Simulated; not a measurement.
GeSe:
```cif
data_Ge4Se4
_chemical_formula_sum 'Ge4 Se4'
_space_group_name_H-M_alt 'P 1'
_space_group_IT_number 1
_cell_length_a 11.01630
_cell_length_b 3.79190
_cell_length_c 4.58800
_cell_angle_alpha 90.000
_cell_angle_beta 90.000
_cell_angle_gamma 90.000
loop_
_space_group_symop_operation_xyz
  'x, y, z'
loop_
_atom_site_label
_atom_site_type_symbol
_atom_site_fract_x
_atom_site_fract_y
_atom_site_fract_z
_atom_site_occupancy
Ge1 Ge 0.12537 0.25000 0.11771 1
Ge2 Ge 0.87463 0.75000 0.88229 1
Ge3 Ge 0.37463 0.75000 0.61771 1
Ge4 Ge 0.62537 0.25000 0.38229 1
Se1 Se 0.85119 0.25000 0.51236 1
Se2 Se 0.14881 0.75000 0.48764 1
Se3 Se 0.64881 0.75000 0.01236 1
Se4 Se 0.35119 0.25000 0.98764 1
```

Relaxed with r²SCAN+D4.

Q: Decompose the optical modes at the zone centre into irreducible representations, and say which are infrared and Raman allowed.

A: Point group mmm: Γ_opt = 4Ag + 2Au + 2B1g + 3B1u + 4B2g + B2u + 2B3g + 3B3u. Infrared: B1u, B2u, B3u. Raman: Ag, B1g, B2g, B3g.

Q: Assign frequencies (DFPT, plane-wave PAW r²SCAN+D4; without the LO–TO term).

A: Ag 32, B3g 33, B2g 55, Au 79, B1u 80, B1g 81, Ag 83, B3u 91, B2g 104, B2u 166, B3g 167, Au 169, B1g 172, B1u 178, Ag 180, B3u 192, B1u 203, Ag 206, B2g 209, B3u 216, B2g 237 cm⁻¹.

Subscripts of B labels follow the axes of the standard setting.

Space group Pnma. Symmetry was held in the r²SCAN+D4 relaxation; of distortions, only those at the zone centre were tested.

Potentials: the later of the program's two PAW sets.
